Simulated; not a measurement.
Input file:

```yaml
crystal:
  lattice:
    - [12.1, 0.0, 0.0]
    - [0.0, 13.1, 0.0]
    - [0.0, 0.0, 12.9]
  atoms:
    - { symbol: H, position: [0.3703873624, 0.5237005821, 0.5801756163] }
    - { symbol: H, position: [0.4967974596, 0.4779287888, 0.6356785938] }
    - { symbol: C, position: [0.5096565396, 0.5253013327, 0.476613165] }
    - { symbol: C, position: [0.4448699515, 0.4783215294, 0.5661391481] }
    - { symbol: Cl, position: [0.5525012426, 0.6495998531, 0.519005283] }
    - { symbol: Cl, position: [0.4246530693, 0.5380300435, 0.3643214062] }
    - { symbol: Cl, position: [0.6296126376, 0.4520533319, 0.4460880172] }
    - { symbol: Cl, position: [0.4028120839, 0.3504001469, 0.5399802004] }
basis:
  ecutwfc: 420
kpoints:
  mp_grid: { grid: [1, 1, 1] }
hamiltonian:
  xc: pbe
  dispersion: d3bj
scf:
  occupations: { method: gaussian, width: 0.01 }
output:
  forces: true
  eigenvalues: true
relax:
  adjacent_minimum: "off"
  f_tol: 0.01
  max_steps: 60
```

Run as
```bash
dft run input.yaml --threads 8 --pin off --max-ram 16384MiB --backend cpu --events-out ev --progress --plain --runs-dir out
```

The calculation used an electronic-structure code, DFT PBE+D3(BJ), scalar-relativistic, plane waves, PAW.

From the run's log, abridged:

```
Pseudopotentials: kind: paw
Pseudopotential: H, paw, valence charge 1, recommended cutoff 420 eV (normal)
Pseudopotential: C, paw, valence charge 4, recommended cutoff 420 eV (normal)
Pseudopotential: Cl, paw, valence charge 7, recommended cutoff 420 eV (normal)
Functional definition: PBE
Crystal: 8 atoms, lattice volume = 2044.779 Å³
Basis set: ecut = 420 eV, 39981 PW (Γ), exchange–correlation on 162×180×180 points (8 copies of the dense FFT grid, shifted against one another)
Bands: 27, of which v1, the nominal top of the filled ones, is band 19 counted from 1 (18 counted from 0)
Symmetry: 1 space group operations
Space group: P1 (ITA 1), of the structure as read, at distance tolerance 1.3e-4 Å
k-points: 1
Initial density: superposition of atomic densities (neutral atoms: chi_scale 0, normalization atom), corrected by the library's trained network
Initial wavefunctions: pseudopotential atomic-orbital guess
Functional: x = pbe(κ = 0.804, μ = 0.21951497), c = pbe(β = 0.06672455)
SCF iter   1: F=—  HF=-4853.426954 eV  |F-HF|=—  |Δ(HF+E_count)|=         —  Δρ=8.90e-4  dr2=3.49e-2  ethr=1.77e-3  ⟨swp⟩=8.0  Hψ=150  notcnv=0
SCF iter   2: F=—  HF=-4853.430024 eV  |F-HF|=—  |Δ(HF+E_count)|=   3.07e-3  Δρ=6.97e-4  dr2=1.69e-2  ethr=9.19e-5  ⟨swp⟩=4.0  Hψ=60  notcnv=0  defer=3
SCF iter   3: F=—  HF=-4853.426857 eV  |F-HF|=—  |Δ(HF+E_count)|=   3.17e-3  Δρ=2.48e-4  dr2=6.76e-4  ethr=4.45e-5  ⟨swp⟩=4.0  Hψ=46  notcnv=0  defer=3
SCF iter   4: F=—  HF=-4853.428357 eV  |F-HF|=—  |Δ(HF+E_count)|=   1.50e-3  Δρ=8.20e-5  dr2=1.07e-4  ethr=1.78e-6  ⟨swp⟩=4.0  Hψ=51  notcnv=0  defer=3
SCF iter   5: F=—  HF=-4853.428597 eV  |F-HF|=—  |Δ(HF+E_count)|=   2.39e-4  Δρ=2.49e-5  dr2=1.01e-5  ethr=2.82e-7  ⟨swp⟩=3.0  Hψ=46  notcnv=0  defer=3
SCF iter   6: F=-4853.428653 eV  HF=-4853.428647 eV  |F-HF|=6.62e-6  |Δ(HF+E_count)|=   5.02e-5  Δρ=7.81e-6  dr2=5.86e-7  ethr=6.58e-9  ⟨swp⟩=21.0  Hψ=193  notcnv=0
SCF 1 converged in 6 iterations: F = -4853.428653 eV  dr2 = 5.86e-7
relax step   1: F+E_penalty+E_count = -4853.42865337 eV  Δ(F+E_penalty+E_count) = +0.000e0 eV  max|allowed force component| = 1.366e-1 eV/Å  Δτ_max = 0.0000 Å  (6 SCF iters, dr2 threshold 2.50e-6 eV, accepted)
Initial density: handed on by an earlier stage of this run
Initial wavefunctions: those handed on with the density
SCF iter   1: F=—  HF=-4853.434744 eV  |F-HF|=—  |Δ(HF+E_count)|=         —  Δρ=1.12e-3  dr2=9.67e-3  ethr=2.33e-5  ⟨swp⟩=3.0  Hψ=107  notcnv=0  defer=3
SCF iter   2: F=—  HF=-4853.433224 eV  |F-HF|=—  |Δ(HF+E_count)|=   1.52e-3  Δρ=5.26e-4  dr2=2.04e-3  ethr=2.33e-5  ⟨swp⟩=2.0  Hψ=26  notcnv=0  defer=3
SCF iter   3: F=—  HF=-4853.433172 eV  |F-HF|=—  |Δ(HF+E_count)|=   5.25e-5  Δρ=1.00e-4  dr2=3.32e-4  ethr=5.36e-6  ⟨swp⟩=2.0  Hψ=47  notcnv=0  defer=3
SCF iter   4: F=—  HF=-4853.433218 eV  |F-HF|=—  |Δ(HF+E_count)|=   4.59e-5  Δρ=3.70e-5  dr2=2.34e-5  ethr=8.74e-7  ⟨swp⟩=2.0  Hψ=43  notcnv=0  defer=3
SCF iter   5: F=—  HF=-4853.433215 eV  |F-HF|=—  |Δ(HF+E_count)|=   2.51e-6  Δρ=1.32e-5  dr2=3.33e-6  ethr=6.15e-8  ⟨swp⟩=2.0  Hψ=39  notcnv=0  defer=3
SCF iter   6: F=-4853.433215 eV  HF=-4853.433215 eV  |F-HF|=1.41e-7  |Δ(HF+E_count)|=   1.57e-7  Δρ=4.15e-6  dr2=3.02e-7  ethr=3.07e-9  ⟨swp⟩=20.0  Hψ=175  notcnv=0
SCF 2 converged in 6 iterations: F = -4853.433215 eV  dr2 = 3.02e-7
relax step   2: F+E_penalty+E_count = -4853.43321483 eV  Δ(F+E_penalty+E_count) = -4.561e-3 eV  max|allowed force component| = 6.957e-2 eV/Å  Δτ_max = 0.0426 Å  (6 SCF iters, dr2 threshold 1.17e-6 eV, accepted)
SCF iter   1: F=—  HF=-4853.434034 eV  |F-HF|=—  |Δ(HF+E_count)|=         —  Δρ=5.07e-4  dr2=1.94e-3  ethr=5.33e-5  ⟨swp⟩=3.0  Hψ=72  notcnv=0  defer=3
SCF iter   2: F=—  HF=-4853.433745 eV  |F-HF|=—  |Δ(HF+E_count)|=   2.89e-4  Δρ=2.35e-4  dr2=3.92e-4  ethr=5.11e-6  ⟨swp⟩=2.0  Hψ=50  notcnv=0  defer=3
SCF iter   3: F=—  HF=-4853.433747 eV  |F-HF|=—  |Δ(HF+E_count)|=   1.93e-6  Δρ=2.85e-5  dr2=1.83e-5  ethr=1.03e-6  ⟨swp⟩=2.0  Hψ=42  notcnv=0  defer=3
SCF iter   4: F=—  HF=-4853.433884 eV  |F-HF|=—  |Δ(HF+E_count)|=   1.37e-4  Δρ=1.01e-5  dr2=1.66e-6  ethr=4.83e-8  ⟨swp⟩=2.0  Hψ=38  notcnv=0  defer=3
SCF iter   5: F=—  HF=-4853.433885 eV  |F-HF|=—  |Δ(HF+E_count)|=   1.19e-7  Δρ=3.91e-6  dr2=3.93e-7  ethr=7.96e-10  ⟨swp⟩=15.0  Hψ=163  notcnv=0
SCF iter   6: F=-4853.433885 eV  HF=-4853.433885 eV  |F-HF|=2.83e-8  |Δ(HF+E_count)|=   1.67e-8  Δρ=1.27e-6  dr2=4.63e-8  ethr=7.96e-10  ⟨swp⟩=9.0  Hψ=116  notcnv=0
SCF 3 converged in 6 iterations: F = -4853.433885 eV  dr2 = 4.63e-8
relax step   3: F+E_penalty+E_count = -4853.43388456 eV  Δ(F+E_penalty+E_count) = -6.697e-4 eV  max|allowed force component| = 3.807e-2 eV/Å  Δτ_max = 0.0177 Å  (6 SCF iters, dr2 threshold 3.03e-7 eV, accepted)
SCF iter   1: F=—  HF=-4853.433860 eV  |F-HF|=—  |Δ(HF+E_count)|=         —  Δρ=9.04e-5  dr2=1.32e-4  ethr=1.10e-6  ⟨swp⟩=3.0  Hψ=82  notcnv=0  defer=3
SCF iter   2: F=—  HF=-4853.433979 eV  |F-HF|=—  |Δ(HF+E_count)|=   1.19e-4  Δρ=3.84e-5  dr2=2.65e-5  ethr=3.47e-7  ⟨swp⟩=2.0  Hψ=50  notcnv=0  defer=3
SCF iter   3: F=—  HF=-4853.433975 eV  |F-HF|=—  |Δ(HF+E_count)|=   3.92e-6  Δρ=2.10e-5  dr2=4.36e-6  ethr=6.98e-8  ⟨swp⟩=2.0  Hψ=37  notcnv=0  defer=3
SCF iter   4: F=—  HF=-4853.433975 eV  |F-HF|=—  |Δ(HF+E_count)|=   4.62e-7  Δρ=8.85e-6  dr2=1.29e-6  ethr=1.15e-8  ⟨swp⟩=2.0  Hψ=36  notcnv=0  defer=3
SCF iter   5: F=-4853.433975 eV  HF=-4853.433975 eV  |F-HF|=3.91e-8  |Δ(HF+E_count)|=   4.74e-8  Δρ=2.11e-6  dr2=3.42e-8  ethr=9.90e-10  ⟨swp⟩=10.0  Hψ=144  notcnv=0
SCF 4 converged in 5 iterations: F = -4853.433975 eV  dr2 = 3.42e-8
relax step   4: F+E_penalty+E_count = -4853.43397543 eV  Δ(F+E_penalty+E_count) = -9.087e-5 eV  max|allowed force component| = 1.290e-2 eV/Å  Δτ_max = 0.0025 Å  (5 SCF iters, dr2 threshold 3.76e-7 eV, accepted)
SCF iter   1: F=—  HF=-4853.433859 eV  |F-HF|=—  |Δ(HF+E_count)|=         —  Δρ=3.24e-5  dr2=1.84e-5  ethr=3.65e-7  ⟨swp⟩=2.0  Hψ=67  notcnv=0  defer=2
SCF iter   2: F=—  HF=-4853.433991 eV  |F-HF|=—  |Δ(HF+E_count)|=   1.32e-4  Δρ=1.35e-5  dr2=4.64e-6  ethr=4.83e-8  ⟨swp⟩=2.0  Hψ=50  notcnv=0  defer=2
SCF iter   3: F=—  HF=-4853.433990 eV  |F-HF|=—  |Δ(HF+E_count)|=   8.66e-7  Δρ=7.50e-6  dr2=5.20e-7  ethr=1.22e-8  ⟨swp⟩=3.0  Hψ=38  notcnv=0  defer=2
SCF iter   4: F=-4853.433990 eV  HF=-4853.433990 eV  |F-HF|=9.35e-9  |Δ(HF+E_count)|=   7.29e-8  Δρ=2.70e-6  dr2=9.12e-8  ethr=2.63e-10  ⟨swp⟩=10.0  Hψ=131  notcnv=0
SCF 5 converged in 4 iterations: F = -4853.433990 eV  dr2 = 9.12e-8
relax step   5: F+E_penalty+E_count = -4853.43399046 eV  Δ(F+E_penalty+E_count) = -1.502e-5 eV  max|allowed force component| = 2.374e-3 eV/Å  Δτ_max = 0.0011 Å  (4 SCF iters, accepted)
SCF converged after 4 iterations
Free energy (F): -4853.433990 eV
Harris-Foulkes:  -4853.433990 eV  (|F-HF|=9.35e-9)
Internal energy: -4853.433990 eV  (E = F + TS)
E sigma→0 (E₀):  -4853.433990 eV
Fermi energy:    -4.361263 eV
--- Per-component energies (eV) ---
  E_band       = -471.407807
  E_kinetic    = 846.006281
  E_local      = -6447.115987  (includes V_loc(G=0)·N_el)
  E_nonlocal   = 171.059305
  E_hartree    = 2792.426489
  E_xc         = -538.906604
  E_vxc        = -625.348930  (∫ρ·V_xc dr)
  E_paw        = -2835.608487  (= ΣΔE_a)
  E_vpaw       = -0.854180  (= ΣTr[D̂ρ^β])
  E_aug_tail   = -0.002361  (compensation charges beyond the density's cutoff)
  E_ewald      = 1159.021816
  E_disp       = -0.314443  (pairwise vdW)
  E_smearing   =  0.000000  (= −TS)
--- Forces (eV/Å), atoms counted from 1 ---
  atom   1  H     -0.00018488     0.00006934     0.00051488
  atom   2  H      0.00002231     0.00046068    -0.00042166
  atom   3  C     -0.00017409    -0.00065265     0.00229382
  atom   4  C      0.00049112     0.00002401    -0.00237738
  atom   5  Cl    -0.00025454    -0.00058145    -0.00035628
  atom   6  Cl     0.00010325    -0.00019745     0.00050064
  atom   7  Cl    -0.00015686     0.00010603    -0.00018339
  atom   8  Cl     0.00020440     0.00088727    -0.00000140
--- Band table (eV) ---
  k-point 0: bands = ["-23.6162", "-21.3474", "-20.7254", "-20.7138", "-17.7111", "-14.6419", "-12.3504", "-12.0243", "-11.6492", "-10.4979", "-10.1737", "-8.2858", "-8.2450", "-7.7937", "-7.4590", "-7.3527", "-7.0953", "-7.0927", "-6.9286", "-1.7939", "-1.2446", "-0.7145", "-0.3051", "0.0442", "0.7147", "0.7936", "0.8685"]
--- Relaxed structure (5 steps of the walk, 5 accepted, 0 SCFs on fresh bases) ---
  F+E_penalty+E_count = -4853.43399046 eV   max|allowed force component| = 2.374e-3 eV/Å
  atoms:
    - { symbol: H, position: [0.37300476, 0.52553168, 0.58204547] }
    - { symbol: H, position: [0.49930612, 0.47482676, 0.63410093] }
    - { symbol: C, position: [0.50970437, 0.52528585, 0.47624738] }
    - { symbol: C, position: [0.44527555, 0.47777444, 0.56609698] }
    - { symbol: Cl, position: [0.54876257, 0.65085316, 0.51898953] }
    - { symbol: Cl, position: [0.42599857, 0.53583783, 0.36315331] }
    - { symbol: Cl, position: [0.63097234, 0.45355339, 0.44758121] }
    - { symbol: Cl, position: [0.39826604, 0.35167245, 0.53978658] }
```

The relaxation met its thresholds.

The run took 6.1 s on 8 threads of Intel(R) Xeon(R) Platinum 8488C (Sapphire Rapids), on a shared host, peak memory 1.1 GiB.